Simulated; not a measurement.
### Question
Each is relaxed and computed with an electronic-structure code at the r²SCAN level (PAW). Which is the only one with a gap?
(A) KAs2Rh2, I4/mmm (K on 2a, As on 4e, Rh on 4d)
(B) K2TeCl6, Fm-3m (K on 8c, Te on 4a, Cl on 24e)
(C) KCd4As3, R-3m (Pearson symbol hR8)
(D) Fe3Ge, Fm-3m (Fe on 4b, Fe on 8c, Ge on 4a)

### Answer
B, K2TeCl6, Fm-3m (K on 8c, Te on 4a, Cl on 24e). K2TeCl6: gap 2.70 eV (indirect); Fe3Ge: metal; KCd4As3: metal; KAs2Rh2: metal. Spin orders computed, not proven ground states: Fe3Ge, Fm-3m (Fe on 4b, Fe on 8c, Ge on 4a) ferromagnetic. Standing as an ambient phase not checked: K2TeCl6, Fm-3m (K on 8c, Te on 4a, Cl on 24e); Fe3Ge, Fm-3m (Fe on 4b, Fe on 8c, Ge on 4a); KCd4As3, R-3m (Pearson symbol hR8); KAs2Rh2, I4/mmm (K on 2a, As on 4e, Rh on 4d). All cells were relaxed under the symmetry of their starts (and spin orders); stability against distortions was not tested throughout. Rows with no word on spin ran without spin polarisation. Spin–orbit coupling is left out wherever it is not named.

Potentials: the later of the program's two PAW sets.
